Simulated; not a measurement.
# NbP4Si2 as a free-standing sheet: computed properties

NbP₄Si₂:
```
CELL_PARAMETERS angstrom
      3.53381     0.00000     0.00000
     -1.76691     3.06037     0.00000
      0.00000     0.00000    45.00000
ATOMIC_POSITIONS crystal
  P  0.33333 0.66667 0.39520
  Si 0.66667 0.33333 0.41728
  P  0.66667 0.33333 0.46693
  Nb 0.00000 0.00000 0.50000
  P  0.66667 0.33333 0.53307
  Si 0.66667 0.33333 0.58272
  P  0.33333 0.66667 0.60480
```
The layer is periodic in x and y and isolated along z.

Method: plane-wave PAW PBE. Lattice and atoms are relaxed at this level; other levels are named.

**Structure**

```json
{
 "In-plane lattice": "a = 3.534 Å",
 "distance_between_the_outermost_nuclei": "9.43 Å"
}
```

**Electronic structure**

```json
{
 "electronic_character": "metallic",
 "work_function": "5.38 eV",
 "Gap with spin–orbit coupling": "none"
}
```

Space group P-6m2 (MA2Z4 (prismatic core, outer Z over the empty site)-type). The layer was typed in or built on a layer type; whether it exists free-standing was not checked. Symmetry was held in the PBE relaxation; whether a distortion lowers the energy is not shown. The workflow began spin-polarised and lost its moments. The cell computed holds one magnetic atom, so no antiferromagnetic order was within reach. Scalar-relativistic: spin–orbit coupling is off unless named, which matters more the heavier the elements.

Potentials: the later of the program's two PAW sets.
